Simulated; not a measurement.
SrTiO$_{3}$ in space group I4/mcm (No. 140; Sr on 4b, Ti on 4c, O on 8h, O on 4a) at seven volumes, plane-wave PAW PBEsol, shape and atoms relaxed at each. One row is withheld.

```csv
V (Å³/atom),P (GPa),gap on the k-mesh (eV)
10.701,20.98,2.26
11.054,?,?
11.406,5.90,2.06
11.759,-0.01,1.97
12.112,-5.08,1.89
12.465,-9.39,1.81
12.818,-13.07,1.73
```

Problem. Fit the shown pressures and predict the withheld one.

Solution. Third-order Birch–Murnaghan: P = (3/2)B₀(x^(7/2) − x^(5/2))[1 + (3/4)(B′ − 4)(x − 1)] with x = (V₀/V)^(2/3). Least squares on the six rows gives V₀ = 11.758 Å³/atom, B₀ = 182.1 GPa, B′ = 4.28. At V = 11.054, x = 1.0420 and P = 12.83 GPa. The run itself gave 12.88 GPa.

Problem. Do the same for the gap.

Solution. A parabola in y = ln(V/V₀) gives E_g = 1.97 + (-2.9)y + (1)y² eV; at y = -0.0617 that is 2.16 eV. The run gave 2.15 eV.

The workflow started from a Materials Project entry (that database holds measured and hypothetical structures alike); the Crystallography Open Database files this formula in space group No. 140, but the cells were not matched. It is not the phase usual at ambient conditions (space group No. 221). The cell was relaxed with PBEsol under the symmetry of its start. At this level the phase is dynamically unstable (imaginary phonons). The run is not spin-polarised. Spin–orbit coupling is left out wherever it is not named.

Potentials: the earlier of the program's two PAW sets. The files were generated under PBE; for other functionals the program regenerates the frozen cores, and for LDA and PBEsol the local potential too.
